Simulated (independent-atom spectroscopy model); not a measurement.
K₂CrF₆: photoelectron survey

Material: K₂CrF₆, density 3.034 g/cm³ (from a DFT-relaxed cell). Simulated without chemical shifts from Dirac-Slater cross sections, dipole angular factors and TPP-2M paths; analyser transmission is flat. The TPP-2M gap parameter is set to 0, which shortens the paths if the solid is an insulator. At this photon energy non-dipole terms are ignored and TPP-2M is extrapolated. Listed are full shells bound by more than 14 eV, with kinetic energy above 150 eV and area above 1 % of the strongest (a doublet is listed only if both partners pass the cuts on binding and kinetic energy, and then whole if its stronger partner passes 1 %); Auger lines and the 2s levels of N, O and F are left out, and shallow levels are bands in real solids.

Input settings:

```yaml
task: "xps"
elements: ["K", "Cr", "F"]
counts: [2, 1, 6]
density: 3.034   # g/cm^3
photon_energy: 9251.7   # eV
source_analyser_angle: 45   # deg
valence_electrons: 50
tpp_gap_parameter: 0.0   # eV
```

Conditions: photon energy 9251.7 eV, 45° between source and analyser.

```
binding energy (eV)  assignment  relative intensity
               34.8        K 3s                 1.3
               74.1       Cr 3s                 1.7
              294.6     K 2p3/2                 2.5
              297.3     K 2p1/2                 1.3
              378.6        K 2s                10.2
              574.1    Cr 2p3/2                 4.7
              583.8    Cr 2p1/2                 2.5
              685.4        F 1s                21.8
              696.0       Cr 2s                11.6
             3608.4        K 1s               100.0
             5989.0       Cr 1s                72.1
```

Q: How do the shares of the listed intensity compare with the atomic fractions?

A: K: 50.2 % of the intensity, 22.2 % of the atoms; Cr: 40.3 % of the intensity, 11.1 % of the atoms; F: 9.5 % of the intensity, 66.7 % of the atoms. Subshell cross sections and mean free paths differ from peak to peak.
